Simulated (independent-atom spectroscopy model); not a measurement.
Model calculation of the refractive index n = 1 − δ + i β from Henke atomic scattering factors, independent atoms; the tables cover 30 eV to 30 keV.

The intended calculation: ZrB₄Ir₃, density 13.368 g/cm³, photon energy 1253.6 eV.

**Question.** This was typed. What does the program do?

```yaml
formula: ZrB4Ir3
density: -13.368   # g/cm3
photon_energy: 1253.6   # eV
```

**Answer.** It refuses the input: density must be positive. The density has a minus sign. The sound input gives δ = 1.025e-03 and β = 2.862e-04.
